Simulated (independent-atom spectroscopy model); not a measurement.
Simulated without chemical shifts from Dirac-Slater cross sections, dipole angular factors and TPP-2M paths; analyser transmission is flat. The TPP-2M gap parameter is set to 0, which shortens the paths if the solid is an insulator. Listed are full shells bound by more than 14 eV, with kinetic energy above 150 eV and area above 1 % of the strongest (a doublet is listed only if both partners pass the cuts on binding and kinetic energy, and then whole if its stronger partner passes 1 %); Auger lines and the 2s levels of N, O and F are left out, and shallow levels are bands in real solids. Conditions: photon energy 1486.7 eV, 60° between source and analyser; density 7.742 g/cm³.

Question: Every element of the compound shows at least one peak. Which elements are present, and in what ratio?

```csv
binding energy (eV),relative intensity
20.0,2.8
88.6,22.1
91.4,11.5
139.8,12.4
142.6,31.9
271.0,11.3
286.0,5.0
378.6,4.2
1021.8,100.0
1044.9,49.9
1189.6,47.6
1196.2,24.1
1221.9,30.7
```

In this model the signal per atom, relative to the largest, is 1.00 for the peak at 1189.6, 0.573 for the peak at 1021.8.

Answer: Gd₃Zn₁₁. Assignments: 20.0 Gd 5p, 88.6 Zn 3p3/2, 91.4 Zn 3p1/2, 139.8 Zn 3s, 142.6 Gd 4d, 271.0 Gd 4p3/2, 286.0 Gd 4p1/2, 378.6 Gd 4s, 1021.8 Zn 2p3/2, 1044.9 Zn 2p1/2, 1189.6 Gd 3d5/2, 1196.2 Zn 2s, 1221.9 Gd 3d3/2. Intensity over signal per atom gives Gd 47.6/1.00 ≈ 48, Zn 100.0/0.573 ≈ 170, in the ratio 3 : 11.
